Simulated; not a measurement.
ScN$_{4}$Si$_{2}$:
```yaml
crystal:
  lattice:
    - [2.98681, 0.00000, 0.00000]
    - [-1.49341, 2.58666, 0.00000]
    - [0.00000, 0.00000, 40.00000]
  atoms:
    - { symbol: N, position: [0.33333, 0.66667, 0.41171] }
    - { symbol: Si, position: [0.66667, 0.33333, 0.42409] }
    - { symbol: N, position: [0.66667, 0.33333, 0.46801] }
    - { symbol: Sc, position: [0.00000, 0.00000, 0.50000] }
    - { symbol: N, position: [0.33333, 0.66667, 0.53199] }
    - { symbol: Si, position: [0.33333, 0.66667, 0.57591] }
    - { symbol: N, position: [0.66667, 0.33333, 0.58829] }
```
The layer is periodic in x and y and isolated along z.

In-plane strain on the PBE-relaxed layer, atoms relaxed; the unnamed program at the PBE level (PAW). Strained cells keep their symmetry and size, so buckling under compression is not allowed; words on stability below refer to the unstrained layer.

```tsv
strain x / y (%)	ΔE (meV/atom)	tension xx (N/m)	tension yy (N/m)	thickness (Å)	work function (eV)
-4 / -4	…	…	…	…	…
-2 / -2	14.8	-11.22	-11.22	7.14	6.93
-1 / 0	1.4	-4.03	-1.26	7.08	6.94
0 / 0	0.0	0.00	0.00	7.06	6.94
1 / 0	1.3	3.71	1.25	7.04	6.95
2 / 2	…	…	…	…	…
4 / 4	48.6	15.66	15.66	6.90	6.75
```

Q: Complete the blanks.

A: 
- -4 / -4, ΔE (meV/atom): 61.9
- -4 / -4, tension xx (N/m): -24.44
- -4 / -4, tension yy (N/m): -24.44
- -4 / -4, thickness (Å): 7.22
- -4 / -4, work function (eV): 6.95
- 2 / 2, ΔE (meV/atom): 13.2
- 2 / 2, tension xx (N/m): 8.99
- 2 / 2, tension yy (N/m): 8.99
- 2 / 2, thickness (Å): 6.98
- 2 / 2, work function (eV): 6.89

Space group P-3m1 (MA2Z4 (octahedral core, outer Z over the far inner Z)-type). The layer was typed in or built on a layer type; whether it exists free-standing was not checked. The cell was relaxed with PBE under the symmetry of its start; whether a distortion lowers the energy is not shown. The workflow began spin-polarised and lost its moments. Magnetic orders that need a larger cell were not tried.

Potentials: the earlier of the program's two PAW sets.
